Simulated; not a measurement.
An ordered 6-atom cell of Al3SbP2 on the zincblende lattice (Imm2) at its r2SCAN geometry. The base run uses HSE06 on a modest mesh; each further run changes one setting, sensibly or not. Doubtful ones may also carry a cap on iterations. All numbers are computed, and spin polarisation is off unless an edit sets a moment.

Base input:
```yaml
crystal:
  lattice:
    - [-2.01454833, 6.0483250717, 2.8509939744]
    - [2.01454833, -6.0483250717, 2.8509939744]
    - [2.01454833, 6.0483250717, -2.8509939744]
  atoms:
    - { symbol: P, position: [0.3310506042, 0.0007647067, 0.3302858975] }
    - { symbol: Al, position: [0.5521059993, 0.7320159424, 0.8200900569] }
    - { symbol: P, position: [0.6704788092, 0.0007647067, 0.6697141025] }
    - { symbol: Al, position: [0.9119258854, 0.7320159424, 0.1799099431] }
    - { symbol: Sb, position: [-0.0030308508, -0.0030308508, 0.0] }
    - { symbol: Al, position: [0.2874695526, 0.7874695526, 0.5] }
kpoints:
  mp_grid: { grid: [4, 4, 4] }
hamiltonian:
  xc: hse06
scf:
  occupations: { method: fixed }
  n_extra_bands: 5
output:
  forces: true
  stress: true
  eigenvalues: true
```

Base results:
```
Basis set: ecut = 420 eV, 2695 PW (Γ), FFT grids on a1+a2, a2+a3, a3
Symmetry: 4 space group operations
Space group: Imm2 (ITA 44)
k-points: 18 of 64 (time reversal used)
Exchange kernel: α = 0.2500, screened, ω = 0.2079 Å⁻¹, Wigner–Seitz truncation, v(0) = 1042.9490 eV·Å³, q-mesh 4×4×4
hybrid SCF converged: 2 outer / 11 inner (+4 warm-up)
Free energy (F): -9617.723663 eV
Fermi energy:    5.748709 eV
--- Forces (eV/Å), atoms counted from 1 ---
  atom   1  P       0.00000      0.00156      0.00091
  atom   2  Al      0.00000      0.00633    -0.00022
  atom   3  P       0.00000    -0.00156      0.00091
  atom   4  Al      0.00000    -0.00633    -0.00022
  atom   5  Sb      0.00000      0.00000      0.01598
  atom   6  Al      0.00000      0.00000    -0.01747
--- Stress (GPa, compression-positive) ---
        0.218440       0.000000       0.000000
        0.000000      -0.303948       0.000000
        0.000000       0.000000      -0.390440
  P = ⅓ Tr σ = -0.1586 GPa (-1.586 kbar)
--- Band table (eV; the first three rows and the last of 18) ---
  k-point 0: bands = […, 1.3606, 2.8544, 3.5336, 5.0599, 5.0948, 5.6517, 7.9081, 8.0955, 9.1806, 9.9782, …]
  k-point 1: bands = […, 1.9488, 1.9993, 2.2264, 3.2550, 3.9926, 4.6728, 8.9882, 9.3992, 9.7664, 9.9086, …]
  k-point 2: bands = […, 2.0158, 2.0644, 2.7734, 2.8149, 3.2238, 3.8589, 7.1355, 7.8578, 9.3163, 9.5130, …]
  k-point 17: bands = […, 2.5101, 2.8437, 3.2989, 3.5311, 4.0230, 5.7487, 7.0759, 7.8022, 9.2811, 10.0884, …]
```
The gap over this mesh is 1.327 eV.

Run as `dft run input.yaml --threads 4 --pin off --max-ram 4608MiB --backend cpu --events-out ev --progress --plain --runs-dir out`. Wall time 88 s on 4 threads of Arm Neoverse N1 (shared host); peak host memory 2.7 GiB.

Q: What happens with this change?
```yaml
scf:
  mixing: { ndim: 2 }
  max_iter: 66
```

A: It converges in 15 iterations, as the base does. The result is the base's, as it should be for a key that only affects how the solution is found.

Q: The input is altered as follows. How does the run end?
```yaml
hamiltonian:
  xc:
    exchange: pbe
    correlation: pbe
    exx: { coeff: 1.0, omega: 0.2078 }
```

A: That is 100 % exact exchange, screened with ω = 0.2078 1/Å, against HSE06's 25 % screened at 0.208 1/Å. The mean stress moves by -3.7 GPa and the gap on the mesh by +1.993 eV (to 3.320). Totals of different functionals aren't comparable.
```
Exchange kernel: α = 1.0000, screened, ω = 0.2078 Å⁻¹, Wigner–Seitz truncation, v(0) = 1043.6400 eV·Å³, q-mesh 4×4×4
hybrid SCF converged: 4 outer / 23 inner (+4 warm-up)
Free energy (F): -9639.171228 eV
Fermi energy:    4.418726 eV
--- Forces (eV/Å), atoms counted from 1 ---
  atom   1  P       0.00000    -0.00566    -0.03431
  atom   2  Al      0.00000      0.07733      0.07047
  atom   3  P       0.00000      0.00566    -0.03431
  atom   4  Al      0.00000    -0.07733      0.07047
  atom   5  Sb      0.00000      0.00000      0.10527
  atom   6  Al      0.00000      0.00000    -0.17760
--- Stress (GPa, compression-positive) ---
       -3.557827       0.000000       0.000000
        0.000000      -4.006129       0.000000
        0.000000       0.000000      -4.113848
  P = ⅓ Tr σ = -3.8926 GPa (-38.926 kbar)
--- Band table (eV; the first three rows and the last of 18) ---
  k-point 0: bands = […, -0.9397, 0.7875, 1.6525, 3.5457, 3.5932, 4.2931, 8.8531, 9.1798, 10.5074, 11.2651, …]
  k-point 1: bands = […, -0.2261, -0.1224, 0.1603, 1.5059, 2.3211, 3.1232, 9.8984, 10.5170, 10.8293, 11.1212, …]
  k-point 2: bands = […, -0.1753, -0.1244, 0.7484, 0.7845, 1.3646, 2.2196, 7.7922, 8.6725, 10.3110, 10.4553, …]
  k-point 17: bands = […, 0.3549, 0.8460, 1.4855, 1.8255, 2.2268, 4.4187, 7.7385, 8.6498, 10.7217, 11.1330, …]
```

Q: These lines are set or replaced. What follows?
```yaml
hamiltonian:
  xc: { exchange: pbe, correlation: pbe, exx: { coeff: 0.15, omega: 0.5 } }
```

A: That is 15 % exact exchange, screened with ω = 0.5 1/Å, against HSE06's 25 % screened at 0.208 1/Å. The mean stress moves by +0.9 GPa and the gap on the mesh by -0.447 eV (to 0.880). Totals of different functionals aren't comparable.
```
Exchange kernel: α = 0.1500, screened, ω = 0.5000 Å⁻¹, Wigner–Seitz truncation, v(0) = 180.9513 eV·Å³, q-mesh 4×4×4
hybrid SCF converged: 2 outer / 9 inner (+4 warm-up)
Free energy (F): -9614.682030 eV
Fermi energy:    6.036419 eV
--- Forces (eV/Å), atoms counted from 1 ---
  atom   1  P       0.00000      0.00390      0.00821
  atom   2  Al      0.00000    -0.01789    -0.02184
  atom   3  P       0.00000    -0.00390      0.00821
  atom   4  Al      0.00000      0.01789    -0.02184
  atom   5  Sb      0.00000      0.00000    -0.00388
  atom   6  Al      0.00000      0.00000      0.03116
--- Stress (GPa, compression-positive) ---
        1.182811       0.000000       0.000000
        0.000000       0.624350       0.000000
        0.000000       0.000000       0.545491
  P = ⅓ Tr σ = 0.7842 GPa (7.842 kbar)
--- Band table (eV; the first three rows and the last of 18) ---
  k-point 0: bands = […, 1.9008, 3.3140, 3.9500, 5.3743, 5.4075, 5.9457, 7.6810, 7.8408, 8.9050, 9.6766, …]
  k-point 1: bands = […, 2.4484, 2.4882, 2.6921, 3.6545, 4.3560, 5.0011, 8.7611, 9.1241, 9.4914, 9.5955, …]
  k-point 2: bands = […, 2.5177, 2.5646, 3.2264, 3.2718, 3.6385, 4.2210, 6.9816, 7.6601, 9.0701, 9.2712, …]
  k-point 17: bands = […, 2.9972, 3.2929, 3.7031, 3.9087, 4.4083, 6.0364, 6.9162, 7.5965, 8.9589, 9.8267, …]
```

Spin-orbit coupling is left out, which matters wherever the heavy atoms make up the band edges.

The stress of a hybrid is loosely converged in these runs.
